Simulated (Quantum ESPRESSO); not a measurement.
```
Cd3ZnS4
1.0
    5.75955     0.00000     0.00000
    0.00000     5.75955     0.00000
    0.00000     0.00000     5.75955
Zn Cd S
1 3 4
Cartesian
  0.00000   0.00000   0.00000
  0.00000   2.87977   2.87977
  2.87977   0.00000   2.87977
  2.87977   2.87977   0.00000
  4.39805   4.39805   1.36150
  4.39805   1.36150   4.39805
  1.36150   1.36150   1.36150
  1.36150   4.39805   4.39805
```
Geometry: a computed entry of the Materials Project; it was not checked against measured cells. It is ZnCd3S4 in P-43m; whether this form has been observed was not checked. Stability against distortions was not tested.

A lattice sum over point charges, one formal value an element (Zn +2, Cd +2, S -2), with no Sternheimer factor, costs far less than a self-consistent run. Taken along the main axis of each site's self-consistent tensor, it gives:

| site | V along that axis, point charges (a.u.) |
|---|---|
| Cd (atoms 2, 3, 4) | 0.012 |
| S (atoms 5, 6, 7, 8) | 0.013 |

**Question.** How do the values of the PAW reconstruction of the field gradient on a scalar-relativistic PBE ground state (a modified build of Quantum ESPRESSO, JTH datasets) compare?

**Answer.** 
```json
[
 {"site": "Cd", "Vzz, PAW (a.u.)": "0.311", "PAW over point charges": "25"},
 {"site": "S", "Vzz, PAW (a.u.)": "0.151", "PAW over point charges": "12"}
]
```
  Cores are frozen. Against all-electron runs on small test molecules, this scheme's |Vzz| missed by −3 % on S. Cd had no test against all-electron runs.
